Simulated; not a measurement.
Is this AlO stable against decomposition?

Method: DFT PBE, scalar-relativistic, plane waves, PAW. Settings: cutoff 420 eV, Γ-centred meshes spaced at most about 0.3 Å⁻¹, and about 0.25 Å⁻¹ or finer for metals (2π included), Gaussian smearing. No spin polarisation.

Energies over the elements count from the elements' standard structures at the same level (O₂ as a molecule), with no fitted energy shifts.

All energies are static (0 K, no zero-point motion). Weakly bound directions are ill-defined at this level, which has no dispersion term (AlO Fmm2). In AlO Fmm2 an odd number of electrons in the primitive cell allows no gap without spin; a larger cell or a magnetic state could open one.

The competitors are the elements and 4 reference phases of this chemical system (from databases or known types: Al11O18, Al2O, Al2O3, AlO2), relaxed at the same level; some compounds that the Crystallography Open Database lists (AlO) aren't among them, so the margin is a lower bound.

The candidate was reached from: BN type (Fmm2).

```yaml
crystal:
  lattice:
    - [0.00000, 3.14051, 2.98426]
    - [1.45552, 0.00000, 2.98426]
    - [1.45552, 3.14051, 0.00000]
  atoms:
    - { symbol: Al, position: [0.98949, 0.98949, 0.01051] }
    - { symbol: O, position: [0.67721, 0.67721, 0.32279] }
```

Task: Is it stable, and against what?

Result: Not stable. Its formation energy is -1.636 eV/atom. The lowest competing mixture at this composition is this:

```csv
phase,space group,source,share of atoms,ΔE_f (eV/atom)
Al,-,element,0.1667,0.000
Al2O3,R-3c (No. 167),Materials Project,0.8333,-2.978
```

The mixture lies at -2.482 eV/atom, and the candidate lies at least 0.85 eV/atom above it. The candidate matches no cell in the subsets of the Crystallography Open Database and the Materials Project at hand. A phase this far over the hull is unlikely to be made. The Crystallography Open Database lists this formula in another space group (No. 225).
